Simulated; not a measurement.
# ZnS with Ag replacing Zn: do the settings matter for the field gradients?

Cell: a supercell of ZnS (wurtzite type, P6_3mc) built from an entry of the Crystallography Open Database (COD), with all atoms left at the host's positions.

```yaml
crystal:
  lattice:
    - [7.62200, 0.00000, 0.00000]
    - [-5.71650, 9.90127, 0.00000]
    - [0.00000, 0.00000, 12.46800]
  atoms:
    - { symbol: Ag, position: [0.16667, 0.22222, 0.00000] }
    - { symbol: Zn, position: [0.16667, 0.22222, 0.50000] }
    - { symbol: Zn, position: [0.16667, 0.55556, 0.00000] }
    - { symbol: Zn, position: [0.16667, 0.55556, 0.50000] }
    - { symbol: Zn, position: [0.16667, 0.88889, 0.00000] }
    - { symbol: Zn, position: [0.16667, 0.88889, 0.50000] }
    - { symbol: Zn, position: [0.66667, 0.22222, 0.00000] }
    - { symbol: Zn, position: [0.66667, 0.22222, 0.50000] }
    - { symbol: Zn, position: [0.66667, 0.55556, 0.00000] }
    - { symbol: Zn, position: [0.66667, 0.55556, 0.50000] }
    - { symbol: Zn, position: [0.66667, 0.88889, 0.00000] }
    - { symbol: Zn, position: [0.66667, 0.88889, 0.50000] }
    - { symbol: Zn, position: [0.33333, 0.11111, 0.25000] }
    - { symbol: Zn, position: [0.33333, 0.11111, 0.75000] }
    - { symbol: Zn, position: [0.33333, 0.44444, 0.25000] }
    - { symbol: Zn, position: [0.33333, 0.44444, 0.75000] }
    - { symbol: Zn, position: [0.33333, 0.77778, 0.25000] }
    - { symbol: Zn, position: [0.33333, 0.77778, 0.75000] }
    - { symbol: Zn, position: [0.83333, 0.11111, 0.25000] }
    - { symbol: Zn, position: [0.83333, 0.11111, 0.75000] }
    - { symbol: Zn, position: [0.83333, 0.44444, 0.25000] }
    - { symbol: Zn, position: [0.83333, 0.44444, 0.75000] }
    - { symbol: Zn, position: [0.83333, 0.77778, 0.25000] }
    - { symbol: Zn, position: [0.83333, 0.77778, 0.75000] }
    - { symbol: S, position: [0.16667, 0.22222, 0.19250] }
    - { symbol: S, position: [0.16667, 0.22222, 0.69250] }
    - { symbol: S, position: [0.16667, 0.55556, 0.19250] }
    - { symbol: S, position: [0.16667, 0.55556, 0.69250] }
    - { symbol: S, position: [0.16667, 0.88889, 0.19250] }
    - { symbol: S, position: [0.16667, 0.88889, 0.69250] }
    - { symbol: S, position: [0.66667, 0.22222, 0.19250] }
    - { symbol: S, position: [0.66667, 0.22222, 0.69250] }
    - { symbol: S, position: [0.66667, 0.55556, 0.19250] }
    - { symbol: S, position: [0.66667, 0.55556, 0.69250] }
    - { symbol: S, position: [0.66667, 0.88889, 0.19250] }
    - { symbol: S, position: [0.66667, 0.88889, 0.69250] }
    - { symbol: S, position: [0.33333, 0.11111, 0.44250] }
    - { symbol: S, position: [0.33333, 0.11111, 0.94250] }
    - { symbol: S, position: [0.33333, 0.44444, 0.44250] }
    - { symbol: S, position: [0.33333, 0.44444, 0.94250] }
    - { symbol: S, position: [0.33333, 0.77778, 0.44250] }
    - { symbol: S, position: [0.33333, 0.77778, 0.94250] }
    - { symbol: S, position: [0.83333, 0.11111, 0.44250] }
    - { symbol: S, position: [0.83333, 0.11111, 0.94250] }
    - { symbol: S, position: [0.83333, 0.44444, 0.44250] }
    - { symbol: S, position: [0.83333, 0.44444, 0.94250] }
    - { symbol: S, position: [0.83333, 0.77778, 0.44250] }
    - { symbol: S, position: [0.83333, 0.77778, 0.94250] }
```

Atom numbers follow the list; atoms alike are taken as one site, whose name carries the number of the first.

Reference run. Computed with an electronic-structure code: DFT, PBE, plane waves and PAW, scalar-relativistic, 420 eV cutoff, Γ-centred 3×2×2 k-points, Fermi–Dirac smearing 0.01 eV, cell charge -1.

**Question.** The input is changed as follows: `scf.occupations.width`: 0.01 → not typed; `scf.occupations.method`: fermi_dirac → tetrahedron_uncorrected; `scf.mixing.preconditioner`: not typed → none; `scf.lower_state_search`: not typed → light. What happens to V_zz (10²¹ V/m²) and η?

**Answer.** 

```csv
site,atom,V_zz reference,η reference,V_zz changed,η changed
Ag,1,3.87,0.13,3.87,0.13
Zn2,2,1.38,0.03,1.38,0.03
Zn3,3,2.66,0.38,2.66,0.38
Zn7,7,2.96,0.25,2.96,0.25
Zn20,20,0.61,0.62,0.61,0.62
S28,28,-0.55,0.48,-0.55,0.48
S34,34,-0.56,0.48,-0.56,0.48
S38,38,-4.19,0.12,-4.19,0.12
S40,40,-3.98,0.03,-3.98,0.03
S42,42,-0.74,0.63,-0.74,0.63
S44,44,-4.21,0.14,-4.21,0.14
S48,48,-0.54,0.26,-0.54,0.26
```

No V_zz moves by more than 0.01. The table leaves out 36 of the 48 sites, with |V_zz| up to 4.34; their tensors move by 0.01 at most along any direction. The statements above cover all sites. The gap of 1.3 eV is far wider than the smearing, so the levels stay full or empty whatever the smearing's form; with a small gap this would fail. SCF iterations: 10 and 10. New warnings: band table not solved further.

On the reference run: The defect repeats with the cell of 48 atoms, so it feels its images: sites between two images don't show the values beside a lone defect, and zeros or small values of η there can come from the images' arrangement. S and Zn carry a gradient in the pure host already, so the values there aren't the defect's effect alone. A uniform background compensates the cell's charge. Without spin–orbit coupling (the program notes it for Ag) the gradients can shift by some per cent, and by up to a factor of two, as the program warns. The neighbours have not yet relaxed around the defect (largest force 1.9 eV/Å), so a real crystal will differ.

Time and hardware: of two timed runs behind this (inputs of 48 atoms), the shorter took 1.9 min of wall time and the longer 2.2 min, on 4 threads of Arm Neoverse V1. Launch command: `dft run input.yaml --threads 4 --pin off --max-ram 8192MiB --backend cpu --events-out ev --progress --plain --runs-dir out`. The machines were shared, so the times are rough. The program was a development build.
